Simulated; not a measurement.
Values for one crystal, relaxed and computed with PBEsol in a plane-wave PAW code; other levels are named.

```yaml
volume_per_atom: 20.48 Å³
band_gap: 4.00 eV (indirect)
zone_centre_stability: no imaginary mode at Γ
Elastic constants (relaxed ions, GPa): C11 = 81.9, C12 = 2.0, C44 = -0.9
electron_effective_mass: 0.36 mₑ (isotropic)
hole_effective_mass: 0.49, 4.2, 4.2 mₑ (principal values)
valence_band_maximum: at M
```

Task: Which of these materials gives this?
(A) GaAs, zinc blende
(B) AlP, P6_422 (Al on 3c, P on 3d)
(C) FeBiO3, Amm2 (Bi on 2b, Fe on 2a, O on 2b, O on 4d)
(D) NaCl, CsCl type

Result: D, NaCl, CsCl type

Space group Pm-3m (CsCl type). This is a known high-pressure phase of the composition, computed here at zero pressure and temperature. The PBEsol relaxation kept the symmetry of its start. At this level the phase is dynamically unstable (imaginary phonons).

Potentials: the earlier of the program's two PAW sets. The files were generated under PBE; for other functionals the program regenerates the frozen cores, and for LDA and PBEsol the local potential too.
